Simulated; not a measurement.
Input file for the program:

Input:
```yaml
crystal:
  lattice:
    - [3.8707606349, -2.3218765231, 0.0]
    - [3.8707606349, 2.3218765231, 0.0]
    - [0.0, 0.0, 9.8495349411]
  atoms:
    - { symbol: I, position: [0.844540441, 0.155459559, 0.1200298142] }
    - { symbol: I, position: [0.155459559, 0.844540441, 0.8799701858] }
    - { symbol: I, position: [0.344540441, 0.655459559, 0.3799701858] }
    - { symbol: I, position: [0.655459559, 0.344540441, 0.6200298142] }
kpoints:
  mp_grid: { grid: [7, 7, 3] }
hamiltonian:
  xc: r2scan
  pseudopotentials: { kind: paw }
scf:
  occupations: { method: gaussian, width: 0.01 }
relax:
  f_tol: 0.01
  max_steps: 60
  cell: { stress_tol: 0.004 }
output: { eigenvalues: true }
```

Output (shortened):

```
Pseudopotential: I, paw, valence charge 17
Functional definition: r2SCAN
Crystal: 4 atoms, lattice volume = 177.044 Å³
Basis set: ecut = 500 eV, 4497 PW (Γ), exchange–correlation on 144×144×288 points (64 copies of the dense FFT grid, shifted against one another)
Bands: 41, of which v1, the nominal top of the filled ones, is band 34 counted from 1 (33 counted from 0)
Symmetry: 8 space group operations
Space group: Cmce (ITA 64), of the structure as read, at distance tolerance 5.6e-5 Å
k-points: 32 of 147
SCF 1 converged in 7 iterations: F = -30112.093142 eV  dr2 = 8.04e-9
relax step   1: F+E_penalty+E_count = -30112.09314207 eV  Δ(F+E_penalty+E_count) = +0.000e0 eV  max|allowed force component| = 9.314e-4 eV/Å  Δτ_max = 0.0000 Å  P = -0.012 GPa  Ω = 177.044 Å³  (7 SCF iters, dr2 threshold 1.00e-7 eV, accepted)
Crystal: 4 atoms, lattice volume = 176.875 Å³
SCF 2 converged in 5 iterations: F = -30112.093177 eV  dr2 = 3.70e-10
relax step   2: F+E_penalty+E_count = -30112.09317683 eV  Δ(F+E_penalty+E_count) = -3.476e-5 eV  max|allowed force component| = 3.231e-3 eV/Å  Δτ_max = 0.0014 Å  P = -0.001 GPa  Ω = 176.875 Å³  energy of the carried Pulay correction = +2.213e-5 eV  (5 SCF …
Crystal: 4 atoms, lattice volume = 176.760 Å³
Basis set: ecut = 500 eV, 4489 PW (Γ), exchange–correlation on 144×144×288 points (64 copies of the dense FFT grid, shifted against one another)
SCF 3 converged in 5 iterations: F = -30112.093191 eV  dr2 = 1.31e-10
relax step   3: F+E_penalty+E_count = -30112.09319122 eV  Δ(F+E_penalty+E_count) = -1.439e-5 eV  max|allowed force component| = 4.727e-3 eV/Å  Δτ_max = 0.0010 Å  P = -0.005 GPa  Ω = 176.760 Å³  energy of the carried Pulay correction = +3.728e-5 eV  (5 SCF …
Crystal: 4 atoms, lattice volume = 176.830 Å³
SCF 4 converged in 8 iterations: F = -30112.093187 eV  dr2 = 2.86e-14
relax step   4: F+E_penalty+E_count = -30112.09318746 eV  Δ(F+E_penalty+E_count) = -1.062e-5 eV  max|allowed force component| = 2.928e-4 eV/Å  Δτ_max = 0.0005 Å  P = +0.000 GPa  Ω = 176.830 Å³  energy of the carried Pulay correction = +2.806e-5 eV  (8 SCF iters, accepted)
Crystal: 4 atoms, lattice volume = 176.841 Å³
SCF 5 converged in 6 iterations: F = -30112.093190 eV  dr2 = 1.85e-11
relax step   5: F+E_penalty+E_count = -30112.09319023 eV  Δ(F+E_penalty+E_count) = -2.770e-6 eV  max|allowed force component| = 2.548e-4 eV/Å  Δτ_max = 0.0007 Å  P = -0.003 GPa  Ω = 176.841 Å³  energy of the carried Pulay correction = +2.699e-5 eV  (6 SCF …
Crystal: 4 atoms, lattice volume = 176.806 Å³
SCF 6 converged in 5 iterations: F = -30112.093195 eV  dr2 = 5.23e-11
relax step   6: F+E_penalty+E_count = -30112.09319496 eV  Δ(F+E_penalty+E_count) = -4.734e-6 eV  max|allowed force component| = 6.923e-4 eV/Å  Δτ_max = 0.0003 Å  P = +0.005 GPa  Ω = 176.806 Å³  energy of the carried Pulay correction = +3.168e-5 eV  (5 SCF …
Crystal: 4 atoms, lattice volume = 176.839 Å³
SCF 7 converged in 4 iterations: F = -30112.093191 eV  dr2 = 6.71e-11
relax step   7: F+E_penalty+E_count = -30112.09319128 eV  Δ(F+E_penalty+E_count) = +3.676e-6 eV  max|allowed force component| = 7.234e-5 eV/Å  Δτ_max = 0.0001 Å  P =  0.000 GPa  Ω = 176.839 Å³  energy of the carried Pulay correction = +2.734e-5 eV  (4 SCF …
Crystal: 4 atoms, lattice volume = 176.839 Å³
SCF 8 converged in 6 iterations: F = -30112.093162 eV  dr2 = 1.63e-13
relax step   8: F+E_penalty+E_count = -30112.09316158 eV  Δ(F+E_penalty+E_count) = +2.970e-5 eV  max|allowed force component| = 7.399e-5 eV/Å  Δτ_max = 0.0000 Å  P =  0.000 GPa  Ω = 176.839 Å³  stress off target by 6.15e-4 GPa  SCF on the basis re-selected at …
SCF converged after 6 iterations
Stability not checked: this state was not tested for a lower state beside it, because too few of the mixer's solves of this state at the end of the SCF gave a …
Free energy (F): -30112.093162 eV
Harris-Foulkes:  -30112.093162 eV  (|F-HF|=7.28e-12)
Internal energy: -30112.093162 eV  (E = F + TS)
E sigma→0 (E₀):  -30112.093162 eV
Fermi energy:    4.808273 eV
--- Per-component energies (eV) ---
  E_band       = -1679.641678
  E_kinetic    = 751.517943
  E_local      = -8365.613722  (includes V_loc(G=0)·N_el)
  E_nonlocal   = -367.579408
  E_hartree    = 4261.508593
  E_xc         = -481.556643
  E_vxc        = -556.138053  (∫ρ·V_xc dr)
  E_paw        = -19347.900668  (= ΣΔE_a)
  E_vpaw       = -1697.697254  (= ΣTr[D̂ρ^β])
  E_aug_tail   = -0.000116  (compensation charges beyond the density's cutoff)
  E_vtau       = 32.851721  (kinetic-family band-sum trace: ∫τ·v_τ [+ j·A + Jᵃ·Aᵃ] dr)
  E_ewald      = -6562.761352
  E_core_change = 0.292212  (= ΣΔE_core)
  E_smearing   =  0.000000  (= −TS)
  E_closure    = 0.000000  (closes the sum)
  Σ components = -30112.093162   (vs F -30112.093162, Δ=0.00e0)
--- Forces (eV/Å), atoms counted from 1 ---
  atom   1  I      0.00000000    -0.00007399    -0.00003734
  atom   2  I      0.00000000     0.00007399     0.00003734
  atom   3  I      0.00000000    -0.00007399     0.00003734
  atom   4  I      0.00000000     0.00007399    -0.00003734
  max |Σ_I F_I| component: 0.00e0 eV/Å
--- Stress (GPa, compression-positive) ---
       -0.000304       0.000000       0.000000
        0.000000      -0.000615       0.000000
        0.000000       0.000000      -0.000056
  P = ⅓ Tr σ = -0.0003 GPa (-0.003 kbar)
--- Band table (eV; the first three rows and the last of 32) ---
  k-point 0: bands = ["-41.6763", "-41.6709", "-41.5893", "-41.5840", "-41.5671", "-41.5626", "-41.5428", "-41.5387", "-41.5024", "-41.5017", "-41.4783", "-41.4776", "-41.2191", "-41.2186", "-41.2174", "-41.2171", "-41.2166", "-41.2163", "-41.2141", …
  k-point 1: bands = ["-41.6750", "-41.6723", "-41.5879", "-41.5852", "-41.5661", "-41.5639", "-41.5416", "-41.5396", "-41.5022", "-41.5019", "-41.4781", "-41.4778", "-41.2190", "-41.2187", "-41.2172", "-41.2169", "-41.2167", "-41.2167", "-41.2137", …
  k-point 2: bands = ["-41.6760", "-41.6712", "-41.5891", "-41.5843", "-41.5668", "-41.5628", "-41.5426", "-41.5389", "-41.5024", "-41.5017", "-41.4782", "-41.4776", "-41.2191", "-41.2186", "-41.2172", "-41.2170", "-41.2166", "-41.2162", "-41.2141", …
  k-point 31: bands = ["-41.6748", "-41.6724", "-41.5878", "-41.5854", "-41.5660", "-41.5640", "-41.5415", "-41.5397", "-41.5022", "-41.5019", "-41.4781", "-41.4777", "-41.2188", "-41.2186", "-41.2170", "-41.2168", "-41.2166", "-41.2165", "-41.2137", …
--- Relaxed structure (7 steps of the walk, 6 accepted, 1 SCFs on fresh bases) ---
  F+E_penalty+E_count = -30112.09316158 eV   max|allowed force component| = 7.399e-5 eV/Å   (the final SCF, on the basis selected at the relaxed cell)
  cell:  # Å, volume = 176.8395 Å³
    - [3.8718530310260464, -2.3175992855136607, 0.0]
    - [3.8718530310260464, 2.3175992855136607, 0.0]
    - [0.0, 0.0, 9.853533734628364]
  atoms:
    - { symbol: I, position: [0.8443673809860565, 0.15563261901394354, 0.12004197580225295] }
    - { symbol: I, position: [0.15563261901394354, 0.8443673809860565, 0.8799580241977472] }
    - { symbol: I, position: [0.34436738098605635, 0.6556326190139437, 0.37995802419774716] }
    - { symbol: I, position: [0.6556326190139437, 0.34436738098605635, 0.6200419758022532] }
```

Cost: around 4 core-minutes (rough) on shared cores.

The cell was relaxed with r²SCAN under the symmetry of its start. A crystal of weakly bound units computed without a dispersion correction: the cell and the soft elastic constants depend strongly on that. Scalar-relativistic: spin–orbit coupling is off unless named, which matters more the heavier the elements.

Potentials: the later of the program's two PAW sets.

The program is a plane-wave DFT code.
